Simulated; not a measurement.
According to the unnamed program at the r²SCAN level (PAW), GaSb in the rock salt structure (Fm-3m) relaxes to a = 5.739 Å. Sb has 6 nearest neighbours from 2.87 Å (octahedral); Ga has 6 nearest neighbours from 2.87 Å (octahedral). Its formation energy from the elements is 0.062 eV/atom, with no fitted shifts.

Electronic character: metallic (no gap). Gap from r²SCAN with spin–orbit coupling: none (metallic).

The bulk modulus is 63.2 GPa. The relaxed-ion elastic constants in GPa are C11 = 127, C12 = 31.6, C44 = 10.2. The elastic constants imply a Debye temperature near 202 K. Bader charges are Sb -0.24, Ga +0.24 e.

The start of the workflow was typed in or built on a structure type; neither database checked (COD, Materials Project) lists it. It is not the phase usual at ambient conditions (space group No. 216). The cell was relaxed with r²SCAN under the symmetry of its start; whether a distortion lowers the energy is not shown. As this level gives no gap, shear constants depend on the k-mesh and smearing (Fermi–Dirac, 0.1 eV here). The references are the lowest solids computed at this level, not always the standard phases. Scalar-relativistic: spin–orbit coupling is off unless named, which matters more the heavier the elements.

Potentials: the later of the program's two PAW sets.
